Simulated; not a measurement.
Input deck for the program, then the block of the output on the nuclei.

The start is a refined structure from the COD.

```yaml
crystal:
  lattice:
    - [5.4705, 0.0, 0.0]
    - [-2.73525, 4.7375919714, 0.0]
    - [0.0, 0.0, 13.0895]
  atoms:
    - { symbol: In, position: [0.6666666667, 0.3333333333, 0.4015] }
    - { symbol: In, position: [0.3333333333, 0.6666666667, 0.9015] }
    - { symbol: H, position: [0.3333333333, 0.6666666667, 0.622] }
    - { symbol: H, position: [0.6666666667, 0.3333333333, 0.122] }
    - { symbol: H, position: [0.0, 0.0, 0.447] }
    - { symbol: H, position: [0.0, 0.0, 0.947] }
    - { symbol: H, position: [0.419, 0.838, 0.218] }
    - { symbol: H, position: [0.581, 0.419, 0.718] }
    - { symbol: H, position: [0.162, 0.581, 0.218] }
    - { symbol: H, position: [0.581, 0.162, 0.718] }
    - { symbol: H, position: [0.419, 0.581, 0.218] }
    - { symbol: H, position: [0.838, 0.419, 0.718] }
    - { symbol: H, position: [0.3333333333, 0.6666666667, 0.1295] }
    - { symbol: H, position: [0.6666666667, 0.3333333333, 0.6295] }
    - { symbol: P, position: [0.3333333333, 0.6666666667, 0.52769] }
    - { symbol: P, position: [0.6666666667, 0.3333333333, 0.02769] }
    - { symbol: P, position: [0.0, 0.0, 0.34043] }
    - { symbol: P, position: [0.0, 0.0, 0.84043] }
    - { symbol: "N", position: [0.3333333333, 0.6666666667, 0.1976] }
    - { symbol: "N", position: [0.6666666667, 0.3333333333, 0.6976] }
    - { symbol: O, position: [0.8476, 0.1524, 0.30284] }
    - { symbol: O, position: [0.6952, 0.8476, 0.80284] }
    - { symbol: O, position: [0.8476, 0.6952, 0.30284] }
    - { symbol: O, position: [0.1524, 0.8476, 0.80284] }
    - { symbol: O, position: [0.3048, 0.1524, 0.30284] }
    - { symbol: O, position: [0.1524, 0.3048, 0.80284] }
    - { symbol: O, position: [0.4874, 0.9748, 0.4987] }
    - { symbol: O, position: [0.5126, 0.4874, 0.9987] }
    - { symbol: O, position: [0.0252, 0.5126, 0.4987] }
    - { symbol: O, position: [0.5126, 0.0252, 0.9987] }
    - { symbol: O, position: [0.4874, 0.5126, 0.4987] }
    - { symbol: O, position: [0.9748, 0.4874, 0.9987] }
kpoints:
  mp_grid: { grid: [5, 5, 2] }
scf:
  occupations: { method: fermi_dirac, width: 0.02 }
hamiltonian:
  xc: pbe
  pseudopotentials: { kind: paw }
output:
  forces: true
  stress: true
  populations: true
  efg:
    quadrupole_moments_barn: { In: 0.772, H: 0.00285783, "N": 0.02044, O: -0.02558 }
    contact_densities: true
relax:
  f_tol: 0.02
  max_steps: 60
```

```sh
dft run input.yaml --threads 1 --pin off --max-ram 3072MiB --backend cpu --events-out ev --progress --plain --runs-dir out
```

The run relaxes the ions first, and the block belongs to the relaxed positions.

Of the output, the block on the nuclei alone is shown; the set-up, the SCF iterations, energies, forces and stress are cut. One atom of each set with nearly equal values is shown.

```
--- PAW observables at the nuclei: V_zz in 10²¹ V/m², potentials from the cell's mean, atoms counted from 1 ---
  atom   1  In V_zz =    +0.062883   η = 0.0000   by run symmetry: allowed   C_q = +1.1738 MHz
            electrostatic potential = -7932.842846 V   contact ρ = 1132898.533001 e/Å³
  atom   3  H  V_zz =    +1.669890   η = 0.0000   by run symmetry: allowed   C_q = +0.1154 MHz
            electrostatic potential = -39.669390 V   contact ρ = 3.134628 e/Å³
  atom   5  H  V_zz =    +1.633960   η = 0.0000   by run symmetry: allowed   C_q = +0.1129 MHz
            electrostatic potential = -39.308854 V   contact ρ = 3.081553 e/Å³
  atom   7  H  V_zz =    +2.991568   η = 0.0396   by run symmetry: allowed   C_q = +0.2067 MHz
            electrostatic potential = -36.419586 V   contact ρ = 2.999879 e/Å³
  atom  13  H  V_zz =    +3.108007   η = 0.0000   by run symmetry: allowed   C_q = +0.2148 MHz
            electrostatic potential = -36.419969 V   contact ρ = 2.992459 e/Å³
  atom  15  P  V_zz =    -1.870502   η = 0.0000   by run symmetry: allowed
            electrostatic potential = -1488.230049 V   contact ρ = 16009.111121 e/Å³
  atom  17  P  V_zz =    -2.276714   η = 0.0000   by run symmetry: allowed
            electrostatic potential = -1488.068400 V   contact ρ = 16009.879641 e/Å³
  atom  19  N  V_zz =    -0.085309   η = 0.0000   by run symmetry: allowed   C_q = -0.0422 MHz
            electrostatic potential = -508.431072 V   contact ρ = 1410.844687 e/Å³
  atom  21  O  V_zz =    +8.498157   η = 0.5346   by run symmetry: allowed   C_q = -5.2563 MHz
            electrostatic potential = -618.909845 V   contact ρ = 2156.913341 e/Å³
  atom  27  O  V_zz =   +10.419935   η = 0.2882   by run symmetry: allowed   C_q = -6.4450 MHz
            electrostatic potential = -619.283915 V   contact ρ = 2155.911732 e/Å³
```

The relaxation (9 steps) took 4.3 min of wall time (4.3 min of CPU time) and 0.89 GiB at its peak, on 1 thread of Intel Xeon Platinum 8488C (Sapphire Rapids) (x86_64; 64 cores open to the job, memory cap 3.0 GiB, no GPU), a shared host with a load of 0.7 a core.

Without spin–orbit coupling (the program notes it for In) the gradients can shift by some per cent, and by up to a factor of two, as the program warns. The lattice is static: at room temperature ammonium may turn and average the couplings of its hydrogen. The entry's hydrogen positions were far off; the other atoms hardly move on relaxation.
